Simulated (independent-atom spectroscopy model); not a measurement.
# ScCoSi: calculated X-ray and electron spectroscopy data

Density 5.06 g/cm³ (from a DFT-relaxed cell); formula mass 132 g/mol; mass fractions Sc 34.1 %, Co 44.7 %, Si 21.3 %.

**Photoelectron survey.** Peak areas are calculated for a homogeneous solid (computed cross sections, dipole angular factors, TPP-2M paths, tabulated binding energies of the elements, no chemical shifts). The TPP-2M gap parameter is set to 0, which shortens the paths if the solid is an insulator. Listed are full shells bound by more than 14 eV, with kinetic energy above 150 eV and area above 1 % of the strongest (a doublet is listed only if both partners pass the cuts on binding and kinetic energy, and then whole if its stronger partner passes 1 %); Auger lines and the 2s levels of N, O and F are left out, and shallow levels are bands in real solids.

Conditions: photon energy 1486.7 eV, 54.7° between source and analyser.

```csv
binding energy (eV),assignment,relative intensity
28.3,Sc 3p,9.1
51.1,Sc 3s,5.7
58.9,Co 3p3/2,17.5
59.9,Co 3p1/2,9.1
99.2,Si 2p3/2,7.3
99.8,Si 2p1/2,3.7
101.0,Co 3s,11.1
149.7,Si 2s,12.6
398.7,Sc 2p3/2,46.4
403.6,Sc 2p1/2,23.8
498.0,Sc 2s,30.8
778.1,Co 2p3/2,100.0
793.2,Co 2p1/2,51.0
925.1,Co 2s,34.0
```

**Core-loss edges.** Calculated core-loss signals from Born partial cross sections, each subshell integrated from its own tabulated edge; fine structure, white lines and giant resonances are missing. Listed are K, p, d and f edges from 35 to 3200 eV; where a pair is split by more than 0.35 of the window only the lower edge is given, and overlap of windows is ignored.

Conditions: 200 keV beam, collection semi-angle 50 mrad, window 100 eV.

```
edge (eV)  assignment  relative intensity  cross section (b)
       59     Co M2,3                42.3              41300
       99     Si L2,3               100.0              97800
      399     Sc L2,3                12.2              11900
      778     Co L2,3                 3.2               3140
     1839        Si K                0.15                145
```

**Electron-excited X-ray lines.** Calculated thin-foil intensities (RBEB ionisation, xraylib yields and rates) for an ideal detector. Only a fixed set of main lines is modelled (Kα, Kβ; from Sc Lℓ, Lη, Lα, Lβ1-4,6,15, Lγ1-3; from Gd Mα and Mβ, which are rough), and Siegbahn partners within 80 eV are merged at their weighted mean. Lines under 0.5 % are left out.

Conditions: 120 keV beam, spectrum up to 10 keV.

```tsv
energy (keV)	assignment	relative intensity
0.348	Sc Lℓ	10.2
0.353	Sc Lη	5.0
0.396	Sc Lα1,2	11.2
0.400	Sc Lβ1	5.7
0.468	Sc Lβ3,4	3.1
0.678	Co Lℓ	7.5
0.693	Co Lη	2.0
0.776	Co Lα1,2	85.4
0.791	Co Lβ1	24.4
0.866	Co Lβ3,4	4.7
1.740	Si Kα1,2	87.1
1.836	Si Kβ1,3	2.4
4.089	Sc Kα1,2	100.0
4.460	Sc Kβ1,3	12.8
6.925	Co Kα1,2	94.2
7.649	Co Kβ1,3	12.7
```

**X-ray optical constants.** Computed refractive index n = 1 − δ + iβ (Henke tables, independent atoms, no near-edge structure). The attenuation length counts photoabsorption alone, and no critical angle is given where β exceeds 0.3 δ.

| hν (eV) | δ | β | attenuation length (μm) | critical angle (°) |
| --- | --- | --- | --- | --- |
| 676.8 | 1.576e-03 | 5.181e-04 | 0.281 | – |
| 3260 | 9.116e-05 | 7.191e-06 | 4.21 | 0.774 |
| 6220 | 2.504e-05 | 1.527e-06 | 10.4 | 0.405 |
| 6490 | 2.297e-05 | 1.304e-06 | 11.7 | 0.388 |
| 6930.3 | 2.005e-05 | 1.023e-06 | 13.9 | 0.363 |
| 9250 | 1.153e-05 | 8.153e-07 | 13.1 | 0.275 |
| 12398.4 | 6.497e-06 | 2.741e-07 | 29.0 | 0.207 |
| 17479.3 | 3.267e-06 | 7.373e-08 | 76.6 | 0.146 |
| 22162.9 | 2.027e-06 | 2.929e-08 | 152 | 0.115 |

The total electron density is 1.43 per Å³.
